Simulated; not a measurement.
**Pt as a host for H**

Method: DFT r2SCAN, scalar-relativistic, plane waves, PAW.

Settings: cutoff 500 eV, Γ-centred mesh 16×16×16 on the computed 1-atom cell, Gaussian smearing of 0.10 eV; no spin polarisation for the host; each changed cell takes a mesh and smearing chosen by its own gap and starts from the host's moments or customary ones, or runs without spin. Cells and atoms are relaxed to the nearest stationary point that keeps the symmetry of their start (forces under 0.02 to 0.04 eV/Å, stress under 0.1 to 0.2 GPa); energies are at zero smearing, without zero-point or thermal terms.

Relaxed host (gap on the mesh 0 eV):

```xyz
1
Lattice="0.0000 1.9698 1.9698 1.9698 0.0000 1.9698 1.9698 1.9698 0.0000" Properties=species:S:1:pos:R:3 pbc="T T T"
Pt    0.0000    0.0000    0.0000
```

Cases: (1) 1 H in a 1×1×1 repeat of the cell, at (0.500 0.500 0.500) in fractions of that repeat, 1.97 Å from the nearest atom of the relaxed host; (2) 2 H in a 1×1×1 repeat of the cell, at (0.250 0.250 0.250), (0.750 0.750 0.750) in fractions of that repeat, 1.71 Å from the nearest atom of the relaxed host; (3) 1 H in a 2×2×2 repeat of the cell, at (0.250 0.250 0.250) in fractions of that repeat, 1.97 Å from the nearest atom of the relaxed host; (4) 1 H in a 2×2×2 repeat of the cell, at (0.125 0.125 0.125) in fractions of that repeat, 1.71 Å from the nearest atom of the relaxed host.

Q: Give the energy per H taken from half an H2 molecule (negative: uptake is favourable), the swelling and the final surroundings.

A:
```csv
case,formula,energy per H (eV),ΔV (%),principal strains (%),nearest host atoms of the first H
1,HPt,0.56,+18.4,+5.8 +5.8 +5.8,6 (Pt) from 2.08 Å
2,H2Pt,0.45,+50.7,+14.6 +14.6 +14.6,4 (Pt) from 1.96 Å
3,HPt8,0.64,+2.4,+0.8 +0.8 +0.8,6 (Pt) from 2.01 Å
4,HPt8,0.60,+3.5,+1.2 +1.2 +1.2,4 (Pt) from 1.78 Å
```

Each ion keeps what symmetry its start has, so a lower place off a symmetric site can be missed, above all for H.

Relaxed structure of case 2, the lowest per ion:

```cif
data_structure
_symmetry_space_group_name_H-M 'P 1'
_symmetry_Int_Tables_number 1
_cell_length_a 3.1937
_cell_length_b 3.1937
_cell_length_c 3.1937
_cell_angle_alpha 60.000
_cell_angle_beta 60.000
_cell_angle_gamma 60.000
_cell_volume 23.03
loop_
_atom_site_label
_atom_site_type_symbol
_atom_site_fract_x
_atom_site_fract_y
_atom_site_fract_z
_atom_site_occupancy
Pt1 Pt 0.00000 0.00000 0.00000 1
H1 H 0.25000 0.25000 0.25000 1
H2 H 0.75000 0.75000 0.75000 1
```

Spin-orbit coupling is left out. In H2Pt a bond of the host changes by more than 0.6 Å or the volume by a third: the framework has rearranged or swollen or shrunk strongly, and the figure may no longer describe a topotactic step.

Cost: 5 runs of about 2.6 core-minutes in all, on Intel Xeon 6975P-C (Granite Rapids) (shared hosts).